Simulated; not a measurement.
**Computed properties of IrOs3**

IrOs₃:
Space group Pm-3m (No. 221); a = 3.834 Å, b = 3.834 Å, c = 3.834 Å, α = 90.00°, β = 90.00°, γ = 90.00°

```csv
atom,site,symmetry,x,y,z
Os,3c,4/mm.m,0.0000,0.5000,0.5000
Ir,1a,m-3m,0.0000,0.0000,0.0000
```

Space group Pm-3m (No. 221), Cu3Au type; conventional cell a = 3.8336 Å, b = 3.8336 Å, c = 3.8336 Å, α = 90.00°, β = 90.00°, γ = 90.00°.

Method: the unnamed program at the r²SCAN level (PAW). The cell and atoms are relaxed at this level. Other levels are named where they apply.

### Cell and energy

```yaml
volume_per_atom: 14.08 Å³
density: 22.49 g/cm³
Formation energy from the elements (no fitted shifts): 0.088 eV/atom
```

### Electronic structure

```yaml
electronic_character: metallic (no gap)
Density of states at the Fermi level: 0.58 states/eV per atom (mean over ±0.08 eV)
Gap with spin–orbit coupling: none (metallic)
```

### Mechanics

```yaml
Bulk modulus (Birch–Murnaghan fit): 4110 kbar
Pressure derivative B′: 4.8
Elastic constants (relaxed ions, GPa): C11 = 695, C12 = 270, C44 = 341
mechanical_stability: stable (all eigenvalues of C positive)
hill_bulk_and_shear_moduli: 412 and 282 GPa
Young's modulus: 689 GPa
Poisson's ratio: 0.22
debye_temperature_from_the_elastic_constants: 483 K
```

### Charges

```yaml
bader_charges: Os +0.11, Ir -0.33 e
```

The start of the workflow was typed in or built on a structure type; neither database checked (COD, Materials Project) lists it. Its standing as an ambient phase is unchecked. Symmetry was held in the r²SCAN relaxation; its stability against distortions is not shown here. The run is not spin-polarised. As this level gives no gap, shear constants depend on the k-mesh and smearing (Fermi–Dirac, 0.1 eV here). The references are the lowest solids computed at this level, not always the standard phases. Spin–orbit coupling is left out wherever it is not named.

Potentials: the earlier of the program's two PAW sets. The files were generated under PBE; for other functionals the program regenerates the frozen cores, and for LDA and PBEsol the local potential too.
